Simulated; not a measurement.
The relaxed structure here is a generated cell of Ge: the first start was made by placing the elements on the sites of a structure type, and the end was not matched to a known phase here, so it may be hypothetical. Known forms of Ge include space group No. 227.

The end point of a relaxation of Ge. Method: PBE (plane waves to 420 eV, PAW, scalar-relativistic).

```cif
data_Ge
_chemical_formula_sum 'Ge1'
_space_group_name_H-M_alt 'P 1'
_space_group_IT_number 1
_cell_length_a 2.71224
_cell_length_b 2.71224
_cell_length_c 2.71224
_cell_angle_alpha 90.000
_cell_angle_beta 90.000
_cell_angle_gamma 90.000
loop_
_space_group_symop_operation_xyz
  'x, y, z'
loop_
_atom_site_label
_atom_site_type_symbol
_atom_site_fract_x
_atom_site_fract_y
_atom_site_fract_z
_atom_site_occupancy
Ge1 Ge 0.00000 0.00000 0.00000 1
```

Problem. Find the space group and the Wyckoff positions (tolerance 0.01 Å).

Solution. Space group Pm-3m (No. 221); a = b = c = 2.7122 Å, α = β = γ = 90.00°

```
atom  site  symmetry       x       y       z
----  ----  --------  ------  ------  ------
Ge      1a      m-3m  0.0000  0.0000  0.0000
```

This is the simple cubic type.

Problem. Give the shortest distances between elements (the closest pairs, up to four, under 3.6 Å).

Solution. Ge–Ge 2.71 Å.

```yaml
volume_per_atom: 19.95 Å³
band_gap: zero (metallic)
Density of states at the Fermi level: about 0.54 states/eV/atom (0.05 eV Fermi–Dirac broadening, 17×17×17 k-mesh)
```

No spin polarisation in the result.

The run could not lose the symmetry of its start: the end is stationary, and may be a saddle point rather than a minimum.
